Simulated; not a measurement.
PbI$_{2}$:
```cif
data_I12Pb6
_chemical_formula_sum 'Pb6 I12'
_space_group_name_H-M_alt 'R-3m :H'
_space_group_IT_number 166
_space_group_name_Hall '-R 3 2"'
_cell_length_a 4.59390
_cell_length_b 4.59390
_cell_length_c 42.85120
_cell_angle_alpha 90.000
_cell_angle_beta 90.000
_cell_angle_gamma 120.000
loop_
_atom_site_label
_atom_site_type_symbol
_atom_site_symmetry_multiplicity
_atom_site_Wyckoff_symbol
_atom_site_fract_x
_atom_site_fract_y
_atom_site_fract_z
_atom_site_occupancy
Pb1 Pb 3 a 0.00000 0.00000 0.00000 1
Pb2 Pb 3 b 0.00000 0.00000 0.50000 1
I1 I 6 c 0.00000 0.00000 0.12302 1
I2 I 6 c 0.00000 0.00000 0.28969 1
```
(The calculation used a cell of 6 atoms; values per cell refer to that cell.)

Relaxed at zero pressure with the unnamed program at the r²SCAN+D4 level (PAW).

Question: The volume is raised by 9 % and shape and atoms relax at that volume. What pressure results, and how do the axes share the change?

Answer: -0.6 GPa; a 1.3 %, b 1.3 %, c 6.2 %; the energy rises by 9 meV/atom.

Question: The gap sampled on the k-mesh is 2.68 eV before. And after?

Answer: 2.83 eV.

Question: Give the new structure.

Answer: 
Space group R-3m, hexagonal axes (No. 166); a = 4.6550 Å, b = 4.6550 Å, c = 45.4903 Å, α = 90.00°, β = 90.00°, γ = 120.00°

| atom | site | symmetry | x | y | z |
|---|---|---|---|---|---|
| Pb | 3a | -3m | 0.0000 | 0.0000 | 0.0000 |
| Pb | 3b | -3m | 0.0000 | 0.0000 | 0.5000 |
| I | 6c | 3m | 0.0000 | 0.0000 | 0.1259 |
| I | 6c | 3m | 0.0000 | 0.0000 | 0.2925 |

The phase is kept; no other phase was compared at this pressure.

The workflow started from a Materials Project entry (that database holds measured and hypothetical structures alike); the Crystallography Open Database files this formula in space group No. 166, but the cells were not matched. It is not the phase usual at ambient conditions (space group No. 164). The r²SCAN+D4 relaxation kept the symmetry of its start; its stability against distortions is not shown here. Scalar-relativistic: spin–orbit coupling is off unless named, which matters more the heavier the elements.

Potentials: the later of the program's two PAW sets.
